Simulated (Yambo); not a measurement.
Yambo run on Cd2SeS (space group P3m1, No. 156). The wavefunctions are norm-conserving PBE (stringent potentials; Quantum ESPRESSO, 120 Ry, scalar-relativistic) ones on a 3×3×2 mesh (35 occupied bands); a = 4.212 Å, b = 4.212 Å, c = 6.871 Å, α = 90.00°, β = 90.00°, γ = 120.00°.

Yambo input:

```
rim_cut
HF_and_locXC
RandQpts= 1000000
RandGvec= 1 Ry
EXXRLvcs= 120 Ry
VXCRLvcs= 480 Ry
% QPkrange
 1 | 1 | 35 | 36 |
 2 | 2 | 35 | 36 |
 5 | 5 | 35 | 36 |
 6 | 6 | 35 | 36 |
%
```

k points by index: 1 = Γ, 2 = A, 5 = K, 6 = H.

Table of the .hf output:

```
#    K-point    Band    Eo [eV]    Ehf [eV]    Vxc [eV]    Vnlxc [eV]
#
    1    35    0.000000    -2.774505    -15.81422    -18.58873
    1    36    0.798610    4.687713    -11.15642    -7.267319
    2    35    -0.195965    -2.981122    -15.52189    -18.30705
    2    36    2.335316    6.584120    -11.40395    -7.155150
    5    35    -1.759558    -4.962794    -13.62473    -16.82797
    5    36    4.307150    7.997792    -8.951595    -5.260954
    6    35    -1.105193    -3.982621    -14.36969    -17.24712
    6    36    3.944113    8.384502    -11.72169    -7.281300
```
Exchange alone, without screening.

Spin-orbit coupling is not included.

Geometry relaxed with PBEsol.

The structure is a Materials Project entry; no match was found in the copy of COD used, and its stability was not checked.
